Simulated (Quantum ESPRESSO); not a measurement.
Field gradients of H$_{4}$BrN from PBE PAW (JTH datasets; density from pw.x of a modified build of Quantum ESPRESSO, gradients reconstructed from it by a script), 30 Ha, k-mesh 6×6×6 through Γ:

```
CELL_PARAMETERS angstrom
      4.02010     0.00000     0.00000
      0.00000     4.02010     0.00000
      0.00000     0.00000     3.96010
ATOMIC_POSITIONS crystal
  H  0.14974 0.14974 0.84859
  H  0.14974 0.85026 0.15141
  H  0.85026 0.85026 0.84859
  H  0.85026 0.14974 0.15141
  Br 0.50000 0.50000 0.50000
  N  0.00000 0.00000 0.00000
```
The cell was made here from a computed Materials Project entry: strained by -1 % along the cube axis and by +0.5 % across it, atoms relaxed (PBE without dispersion, pw.x of Quantum ESPRESSO, symmetry kept). The parent is H4BrN in P-43m; whether this form has been observed was not checked. Stability against distortions was not tested.

Vzz is the sum of three terms, each taken along its main axis: the smooth valence density, the ions (nucleus and frozen core) with the augmentation charges of all other spheres, and the all-electron minus smooth density in the atom's own sphere. The split hangs on the datasets.  Cores are frozen. Against all-electron runs on small test molecules, this scheme's |Vzz| missed by −3 to +1 % on H, −5 % on Br.

| site | smooth valence density | ions and other spheres | own sphere | Vzz (a.u.) |
|---|---|---|---|---|
| H (atoms 1, 2, 3, 4) | -1.125 | 1.404 | ___ | ___ |
| Br (atom 5) | -0.002 | 0.000 | ___ | ___ |

**Question.** Complete the blanks.

**Answer.** 
- H (atoms 1, 2, 3, 4), own sphere: -0.004
- H (atoms 1, 2, 3, 4), Vzz (a.u.): 0.276
- Br (atom 5), own sphere: -0.077
- Br (atom 5), Vzz (a.u.): -0.079
